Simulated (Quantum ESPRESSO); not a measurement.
# Electric field gradients in Ba₂ZrTiO₆ (changed cell)

```xyz
10
Lattice="0.0000 4.1052 4.2296 4.1052 0.0000 4.2296 4.1052 4.1052 0.0000" Properties=species:S:1:pos:R:3 pbc="T T T"
Ba     2.0526     2.0526     2.1148
Ba     6.1579     6.1579     6.3445
Zr     4.1052     4.1052     4.2296
Ti     0.0000     0.0000     0.0000
O      4.1052     1.9913     4.2296
O      4.1052     6.2192     4.2296
O      6.2192     4.1052     4.2296
O      1.9913     4.1052     4.2296
O      4.1052     4.1052     2.0709
O      4.1052     4.1052     6.3884
```
The cell was made here from a computed Materials Project entry: strained by +2 % along the cube axis and by -1 % across it, atoms relaxed (PBE without dispersion, pw.x of a modified build of Quantum ESPRESSO, symmetry kept). The parent is Ba2ZrTiO6 in Fm-3m; whether this form has been observed was not checked. Stability against distortions was not tested. The run has no spin polarisation.

Convention: |Vzz| is the largest principal value, η_Q = (Vxx − Vyy)/Vzz, |C_Q| = |eQVzz/h|. Cores are frozen. Against all-electron runs on small test molecules, this scheme's |Vzz| missed by −2 to +6 % on O. Ba, Zr, Ti had no test against all-electron runs. Spin–orbit coupling is left out, a limit on Ba. The structure is static (0 K, no zero-point motion).

Quadrupole moments taken as inputs (sizes, barn, from the tables of PySCF and pymatgen): ¹³⁷Ba 0.245, ⁹¹Zr 0.176, ⁴⁷Ti 0.302, ¹⁷O 0.0256.

Q: What do the calculations give at each independent site (field gradients by the PAW reconstruction of the field gradient on a scalar-relativistic PBE ground state (Quantum ESPRESSO, JTH datasets), 22.5 Ha, k-mesh 5×5×5 through Γ)?

A: 
```csv
site,site symmetry,Vzz (a.u.),η_Q,∣C_Q∣ (MHz)
"Ba (atoms 1, 2)",-4m2,0.074,0.00,4.26 (¹³⁷Ba)
Zr (atom 3),4/mmm,0.376,0.00,15.5 (⁹¹Zr)
Ti (atom 4),4/mmm,0.376,0.00,26.7 (⁴⁷Ti)
"O1 (atoms 5, 6, 7, 8)",m2m,-0.079,0.46,0.47 (¹⁷O)
"O2 (atoms 9, 10)",4mm,0.193,0.00,1.16 (¹⁷O)
```
